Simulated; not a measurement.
## NbH₂: rattling a relaxed structure

All numbers below come from an electronic-structure code, DFT PBE, scalar-relativistic, plane waves, PAW. Settings: cutoff 420 eV, Γ-centred mesh 18×18×18 on the computed 3-atom cell, Gaussian smearing of 0.10 eV; no spin polarisation.

The cell below (3 atoms, Fm-3m (No. 225)) is relaxed within its symmetry. It is a trial structure, and others of NbH₂ can lie lower.

```
Nb H
1.0
     0.00000    2.27998    2.27998
     2.27998    0.00000    2.27998
     2.27998    2.27998    0.00000
Nb H
1 2
Direct
  0.00000 0.00000 0.00000
  0.75000 0.75000 0.75000
  0.25000 0.25000 0.25000
```

For the test a repeat of it with 6 atoms was strained at random by about 1.5 %, the atoms were moved at random (σ = 0.15 Å), and all was relaxed without symmetry on a coarse k mesh with 0.1 eV smearing.


(1) Does it come back?

Answers

(1) It returns to Fm-3m (No. 225), within 1 meV/atom of the start's energy. No instability shows in this cell, though one random start can't exclude a very soft mode.

Cost: 3 runs of about 9.1 core-minutes in all, on Arm Neoverse V1 (shared hosts).